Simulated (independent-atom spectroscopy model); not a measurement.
Simulated without chemical shifts from Dirac-Slater cross sections, dipole angular factors and TPP-2M paths; analyser transmission is flat. The TPP-2M gap parameter is set to 0, which shortens the paths if the solid is an insulator. At this photon energy non-dipole terms are ignored and TPP-2M is extrapolated. Listed are full shells bound by more than 14 eV, with kinetic energy above 150 eV and area above 1 % of the strongest (a doublet is listed only if both partners pass the cuts on binding and kinetic energy, and then whole if its stronger partner passes 1 %); Auger lines and the 2s levels of N, O and F are left out, and shallow levels are bands in real solids. Conditions: photon energy 9251.7 eV, 54.7° between source and analyser; density 7.94 g/cm³.

Question: Every element of the compound shows at least one peak. Which elements are present, and in what ratio?

```csv
binding energy (eV),relative intensity
22.0,1.4
75.1,1.4
77.3,0.76
95.6,7.5
122.5,3.2
127.7,2.4
133.0,1.8
153.2,4.3
257.0,6.4
284.0,3.8
360.0,4.3
528.2,5.9
537.5,4.3
766.4,24.1
812.7,13.9
932.7,10.0
940.0,19.0
952.3,5.4
1096.7,20.0
1127.5,11.5
1158.6,8.5
1481.0,26.7
1614.0,15.6
1800.0,15.4
4132.0,100.0
4380.0,56.4
4698.0,56.5
6977.0,61.9
7617.0,28.5
8052.0,14.7
8979.0,21.2
```

In this model the signal per atom, relative to the largest, is 1.00 for the peak at 6977.0, 0.171 for the peak at 8979.0, 0.808 for the peak at 4132.0.

Answer: EuCu₂Sb₂. Assignments: 22.0 Eu 5p, 75.1 Cu 3p3/2, 77.3 Cu 3p1/2, 95.6 Sb 4p, 122.5 Cu 3s, 127.7 Eu 4d5/2, 133.0 Eu 4d3/2, 153.2 Sb 4s, 257.0 Eu 4p3/2, 284.0 Eu 4p1/2, 360.0 Eu 4s, 528.2 Sb 3d5/2, 537.5 Sb 3d3/2, 766.4 Sb 3p3/2, 812.7 Sb 3p1/2, 932.7 Cu 2p3/2, 940.0 Sb 3s, 952.3 Cu 2p1/2, 1096.7 Cu 2s, 1127.5 Eu 3d5/2, 1158.6 Eu 3d3/2, 1481.0 Eu 3p3/2, 1614.0 Eu 3p1/2, 1800.0 Eu 3s, 4132.0 Sb 2p3/2, 4380.0 Sb 2p1/2, 4698.0 Sb 2s, 6977.0 Eu 2p3/2, 7617.0 Eu 2p1/2, 8052.0 Eu 2s, 8979.0 Cu 1s. Intensity over signal per atom gives Eu 61.9/1.00 ≈ 62, Cu 21.2/0.171 ≈ 120, Sb 100.0/0.808 ≈ 120, in the ratio 1 : 2 : 2.
